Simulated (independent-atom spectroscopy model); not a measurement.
**RbBi₂: electron backscattering and penetration**

Material: RbBi₂, density 7.553 g/cm³ (from a DFT-relaxed cell). Monte Carlo simulation with 6000 electron tracks, free-atom Dirac elastic cross sections and the Joy-Luo stopping power; no straggling, secondaries or channelling.

Input settings:

```yaml
task: "sem"
elements: ["Rb", "Bi"]
counts: [1, 2]
density: 7.553   # g/cm^3
beam_energy: [3, 5, 50]   # keV
tilt: 30   # deg
```

Beam tilt 30° from the normal.

```tsv
beam (keV)	backscatter coefficient	mean exit energy / beam energy	depth holding 99 % of tracks (nm)	median deposition depth (nm)	radius holding 90 % of exits (nm)
3	0.47	0.74	83	22	40
5	0.49	0.76	170	44	84
50	0.53	0.80	5500	1600	2900
```

Run: 1.5 s of CPU time on 1 thread of Intel(R) Xeon(R) Processor @ 2.60GHz (shared host), peak memory 0.87 GiB.
